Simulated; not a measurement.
SrAlGeH in space group P3m1 (No. 156; Sr on 1b, Al on 1a, Ge on 1c, H on 1a) under volume change, r²SCAN in a plane-wave PAW code, shape and atoms relaxed at each volume.

| V (Å³/atom) | E − E(relaxed) (meV/atom) | P (GPa) | gap on the k-mesh (eV) |
|---|---|---|---|
| 17.676 | 28.3 | 5.57 | 0.96 |
| 18.259 | 12.0 | 3.45 | 0.98 |
| 18.842 | 2.9 | 1.61 | 1.01 |
| 19.425 | 0.0 | 0.00 | 1.04 |
| 20.007 | 2.6 | -1.40 | 1.06 |
| 20.590 | 10.0 | -2.62 | 1.04 |
| 21.173 | 21.5 | -3.68 | 1.01 |

**Question.** What does a third-order Birch–Murnaghan fit give for V₀, B₀ and B′?

**Answer.** V₀ = 19.42 Å³/atom, B₀ = 49.9 GPa, B′ = 3.6.

The first step of the workflow began from a Materials Project structure, measured or hypothetical; the Crystallography Open Database copy checked does not list it. Whether it is the stable phase at ambient conditions was not checked. The cell was relaxed with r²SCAN under the symmetry of its start; whether a distortion lowers the energy is not shown. Scalar-relativistic: spin–orbit coupling is off unless named, which matters more the heavier the elements.

Potentials: the later of the program's two PAW sets.
